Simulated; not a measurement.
# fluorite-structured AcSi2

Computed with an electronic-structure code (plane waves, PAW, 600 eV cutoff): LDA, scalar-relativistic, no spin polarisation, Γ-centred 8×8×8 mesh, 0.05 eV Gaussian smearing; PAW files: the program's generated set soft_2.

```
CELL_PARAMETERS angstrom
0.00000 3.50741 3.50741
3.50741 0.00000 3.50741
3.50741 3.50741 0.00000
ATOMIC_POSITIONS crystal
Ac 0.00000 0.00000 0.00000
Si 0.25000 0.25000 0.25000
Si 0.75000 0.75000 0.75000
```

The cell came from substitution into a structure type; whether the compound takes it is for experiment to say.

Cell and atoms are those of this level's equilibrium.

The cell has space group Fm-3m (read at 0.01 Å). In it the stress is 0.00, 0.00, 0.00, 0.00, 0.00, 0.00 GPa and the largest force component 0.000 eV/Å. Each change below starts from this cell, without further relaxation. Stress is in GPa, positive in compression, in the order xx, yy, zz, yz, xz, xy; energies are counted from the cell above and are free energies with the smearing's entropy, which match forces and stress in a metal.

Question: What happens when atom 2 (Si) is moved by 0.05 Å along z?

Answer: The energy changes by 2.5 meV per cell, and the force on it along the shift is -0.113 eV/Å (−F/u = 2.26 eV/Å²). Stress: 0.06, 0.06, -0.04, 0.00, 0.00, -0.70.
| atom | Fx (eV/Å) | Fy | Fz |
| --- | --- | --- | --- |
| Ac1 | 0.000 | 0.000 | 0.216 |
| Si2 | 0.000 | 0.000 | -0.113 |
| Si3 | 0.000 | 0.000 | -0.103 |
In a harmonic crystal the energy would rise by −½F·u = ½ × 2.26 × 0.05² eV = 2.8 meV, close to the run's value; the rest is anharmonic or numerical.

Question: What stress follows from an engineering strain of 3 % in xy, atoms carried along?

Answer: 0.08, 0.08, 0.05, 0.00, 0.00, -1.51 GPa; the energy changes by 12.0 meV per cell.
```
atom  Fx (eV/Å)     Fy      Fz
 Ac1      0.000  0.000   0.000
 Si2      0.000  0.000  -0.224
 Si3      0.000  0.000   0.224
```
The change of the stress over the strain gives a clamped-atom stiffness of about 50 GPa for this component.
In a harmonic crystal the energy would rise by V(½Cε² − σ₀ε), with σ₀ the stress of the unstrained cell, = 12.2 meV, which matches.

For elements this heavy, spin–orbit coupling would shift levels and gaps; it isn't included here. The cell is a metal with an odd number of electrons, and spin polarisation wasn't tried.

Time and hardware: 3 timed runs behind this (LDA single point; inputs of 3 atoms) took 8.1 to 12 s of wall time each, on 4 threads (processor not recorded). The program was a development build.
